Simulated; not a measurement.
Stress against strain in LuSi$_{2}$

```
CELL_PARAMETERS angstrom
3.75000 0.00000 0.00000
-1.87500 3.24760 0.00000
0.00000 0.00000 4.05000
ATOMIC_POSITIONS crystal
Lu 0.00000 0.00000 0.00000
Si 0.33333 0.66667 0.50000
Si 0.66667 0.33333 0.50000
```

Atoms are numbered in the order listed.

The geometry is COD entry 4344350, unchecked; take it as a test cell.

No spin–orbit coupling, which matters for the heavy atoms here.

Computed with DFT, PBEsol, all-electron LAPW, scalar-relativistic.

The runs use a Γ-centred 13×13×10 k mesh, Fermi–Dirac smearing of 0.05 eV, basis error target 0.5 meV/atom, no spin polarisation.

The strain is applied along the Cartesian axes of the cell as listed (the other components stay zero). Fractional coordinates are held (clamped ions).

σ is the change of stress from the unstrained cell, whose pressure is 13.15 GPa (positive in compression); in σ tension is positive, so slopes are stress–strain coefficients at that pressure. In a metal the k mesh adds noise.

Only quantities that a quadratic follows smoothly over the whole series are listed; rougher ones are left out.

```tsv
εxx = εyy	σzz (GPa)	σxx (GPa)
-0.0200	-2.22	-11.08
-0.0100	-1.07	-5.26
0.0000	0.00	0.00
0.0200	1.85	9.05
```

(1) Fit the series and read off the stiffness at zero strain.

(2) One run, at εxx = εyy = 0.0100, is withheld. Predict its row.

Answers

(1) Least-squares fits y = p0 + p1 x + p2 x² to the rows give σzz (GPa): p1 = 102, p2 = -460; σxx (GPa): p1 = 503, p2 = -2600. So C13 + C23 = 102 GPa and C11 + C12 = 503 GPa, for these axes.

(2) The fits give 0.97, 4.79; the run gave 0.98, 4.75.

Timing: 5 timed runs behind this (inputs of 3 atoms) took 46 to 49 s of wall time each (median 46 s), on one thread of Intel Xeon 6975P-C (Granite Rapids) or Intel Xeon Platinum 8488C (Sapphire Rapids). Launch command: `dft run input.yaml --threads 1 --pin off --max-ram 4096MiB --backend cpu --events-out ev --progress --plain --runs-dir out`. The hosts were shared, so the times are rough. The program was a development build.
